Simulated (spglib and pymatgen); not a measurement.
**O₂ in C2/m**

```cif
data_O16
_chemical_formula_sum 'O16'
_space_group_name_H-M_alt 'C2/m'
_space_group_IT_number 12
_space_group_name_Hall '-C 2y'
_cell_length_a 8.75486
_cell_length_b 6.22021
_cell_length_c 4.38983
_cell_angle_alpha 90.000
_cell_angle_beta 115.767
_cell_angle_gamma 90.000
loop_
_space_group_symop_operation_xyz
  'x, y, z'
  '-x, -y, -z'
  '-x, y, -z'
  'x, -y, z'
  'x+1/2, y+1/2, z'
  '-x+1/2, -y+1/2, -z'
  '-x+1/2, y+1/2, -z'
  'x+1/2, -y+1/2, z'
loop_
_atom_site_label
_atom_site_type_symbol
_atom_site_symmetry_multiplicity
_atom_site_Wyckoff_symbol
_atom_site_fract_x
_atom_site_fract_y
_atom_site_fract_z
_atom_site_occupancy
O1 O 8 j 0.02977 0.24368 0.15539 1
O2 O 4 i 0.20775 0.00000 0.17832 1
O3 O 4 i 0.35178 0.50000 0.13264 1
```

**Question.** Decompose the zone-centre vibrations into irreducible representations and say which are IR or Raman active.

**Answer.** Point group 2/m, 8 atoms in the primitive cell, 24 modes. Γ = 7Ag + 5Bg + 5Au + 7Bu. Acoustic: Au + 2Bu. IR active: 4Au + 5Bu. Raman active: 7Ag + 5Bg. Silent: none. (Labels as in phonopy's character tables, standard setting.)

The structure is the DFT-relaxed one (GGA, GGA+U or r2SCAN) of Materials Project entry mp-12957. Worked out with spglib and pymatgen to 0.01 Å.
